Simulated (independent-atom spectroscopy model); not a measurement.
**X-ray reflectivity of PbS / Si**

Calculated: specular X-ray reflectivity by Parratt recursion with Névot-Croce roughness and Henke factors; no beam divergence or background; θ is the grazing angle of incidence, not 2θ. Photon energy 6930.3 eV; layers from the top.

```
layer  density (g/cm³)  thickness (nm)  roughness of its top (nm)
  PbS             6.52            4.63                       0.61
   Si             2.33       substrate                       0.48
```

(θ (°), log₁₀ R): (0.100, -0.03), (0.150, -0.05), (0.200, -0.08), (0.250, -0.14), (0.300, -0.49), (0.350, -0.69), (0.400, -0.86), (0.450, -1.02), (0.500, -1.17), (0.550, -1.33), (0.600, -1.48), (0.650, -1.64), (0.700, -1.81), (0.750, -1.98), (0.800, -2.17), (0.850, -2.37), (0.900, -2.59), (0.950, -2.83), (1.000, -3.10), (1.050, -3.41), (1.100, -3.76), (1.150, -4.12), (1.200, -4.30), (1.250, -4.21), (1.300, -4.05), (1.350, -3.93), (1.400, -3.85), (1.450, -3.81), (1.500, -3.80), (1.550, -3.81), (1.600, -3.85), (1.650, -3.90), (1.700, -3.97), (1.750, -4.06), (1.800, -4.17), (1.850, -4.29), (1.900, -4.44), (1.950, -4.61), (2.000, -4.81), (2.050, -5.05), (2.100, -5.34), (2.150, -5.73), (2.200, -6.30), (2.250, -7.48), (2.300, -6.86), (2.350, -6.26), (2.400, -5.97), (2.450, -5.81), (2.500, -5.72), (2.550, -5.67)

The reflectivity stays below one half from 0.3° on. Away from its ends the grid shows 2 minima deeper than 0.02 in log₁₀ R, and log₁₀ R is -5.7 at 2.55°.
